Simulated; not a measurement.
Ag:
```
Ag
1.0
    2.78042     0.00000     0.00000
   -1.39021     2.40791     0.00000
    0.00000     0.00000     2.70480
Ag
1
Direct
  0.00000   0.00000   0.00000
```

Relaxed with PBEsol. Special points in fractions of this cell's reciprocal vectors: Γ (0.000, 0.000, 0.000); M (0.500, 0.000, 0.000); K (0.333, 0.333, 0.000); A (0.000, 0.000, 0.500); L (0.500, 0.000, 0.500); H (0.333, 0.333, 0.500).

Question: List the band energies nearest the Fermi level at these points for plane-wave PAW PBEsol.

Answer: In eV from the Fermi level; about four levels below and at most one above (degenerate sets whole), none deeper than 8.9 eV; … stands for higher levels left out; points with the same levels are listed once.

| k | below | above |
|---|---|---|
| Γ | -4.55 -4.55 -2.70 -2.70 | … |
| M | -3.88 -2.95 -2.43 -0.18 | … |
| K | -4.69 -4.69 -3.52 -3.52 | … |
| A | -4.33 -4.33 -3.65 -3.65 -1.14 | … |
| L | -5.75 -4.09 -2.36 -2.02 | 4.33 … |
| H | -5.30 -5.30 -4.13 -4.13 -2.21 | 7.07 … |

Space group P6/mmm (simple hexagonal). The start of the workflow was typed in or built on a structure type; neither database checked (COD, Materials Project) lists it. It is not the phase usual at ambient conditions (space group No. 225). The cell was relaxed with PBEsol under the symmetry of its start. At this level the phase is mechanically unstable. No spin polarisation was allowed. The Fermi level comes from a 17 × 17 × 15 k-mesh and moves by about 0.1 eV on a denser one, which shifts all levels alike. Spin–orbit coupling is left out wherever it is not named.

Potentials: the earlier of the program's two PAW sets. The files were generated under PBE; for other functionals the program regenerates the frozen cores, and for LDA and PBEsol the local potential too.
